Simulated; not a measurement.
SiMo:
```yaml
crystal:
  lattice:
    - [3.01982, 0.00000, 0.00000]
    - [0.00000, 3.01982, 0.00000]
    - [0.00000, 0.00000, 3.01982]
  atoms:
    - { symbol: Mo, position: [0.00000, 0.00000, 0.00000] }
    - { symbol: Si, position: [0.50000, 0.50000, 0.50000] }
```

Relaxed with PBEsol. Special points in fractions of this cell's reciprocal vectors: Γ (0.000, 0.000, 0.000); X (0.000, 0.500, 0.000); M (0.500, 0.500, 0.000); R (0.500, 0.500, 0.500).

Question: List the band energies nearest the Fermi level at these points for PBEsol (plane waves, PAW).

Answer: In eV from the Fermi level; about four levels below and three above (degenerate sets whole), none deeper than 8.9 eV; points with the same levels are listed once.

```tsv
k	below	above
Γ	-3.55 -3.55	1.42 1.42 1.42
X	-7.02 -2.39 -1.72 -1.72	1.87 3.60 5.55
M	-3.19 -3.19 -2.95 -0.52 -0.52	3.37 4.82 5.57
R	-5.86 -5.86 -5.86 -3.29	3.52 3.52 3.84 3.84 3.84
```

Space group Pm-3m (CsCl type). A made-up cell: these elements were put on the sites of a structure type; neither database checked (COD, Materials Project) lists it. Its standing as an ambient phase is unchecked. Symmetry was held in the PBEsol relaxation; its stability against distortions is not shown here. The run is not spin-polarised. Scalar-relativistic: spin–orbit coupling is off unless named, which matters more the heavier the elements.

Potentials: the earlier of the program's two PAW sets. The files were generated under PBE; for other functionals the program regenerates the frozen cores, and for LDA and PBEsol the local potential too.
